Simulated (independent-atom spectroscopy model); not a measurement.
## X-ray reflectivity of Rh / GaN

Simulated: specular X-ray reflectivity by Parratt recursion with Névot-Croce roughness and Henke factors; no beam divergence or background; θ is the grazing angle of incidence, not 2θ. Photon energy 8047.8 eV; layers from the top.

| layer | density (g/cm³) | thickness (nm) | roughness of its top (nm) |
| --- | --- | --- | --- |
| Rh | 11.56 | 28.2 | 0.91 |
| GaN | 6.15 | substrate | 0.85 |

(θ (°), log₁₀ R): (0.080, -0.01), (0.110, -0.02), (0.140, -0.02), (0.170, -0.03), (0.200, -0.04), (0.230, -0.04), (0.260, -0.05), (0.290, -0.06), (0.320, -0.07), (0.350, -0.09), (0.380, -0.11), (0.410, -0.14), (0.440, -0.22), (0.470, -0.46), (0.500, -0.78), (0.530, -0.96), (0.560, -1.45), (0.590, -1.31), (0.620, -1.44), (0.650, -1.95), (0.680, -1.95), (0.710, -1.79), (0.740, -2.00), (0.770, -2.54), (0.800, -2.49), (0.830, -2.26), (0.860, -2.38), (0.890, -2.86), (0.920, -3.13), (0.950, -2.79), (0.980, -2.74), (1.010, -3.02), (1.040, -3.61), (1.070, -3.47), (1.100, -3.19), (1.130, -3.25), (1.160, -3.64), (1.190, -4.21), (1.220, -3.85), (1.250, -3.64)

The reflectivity stays below one half from 0.47° on. Away from its ends the grid shows 6 minima deeper than 0.02 in log₁₀ R, and log₁₀ R is -3.6 at 1.25°.
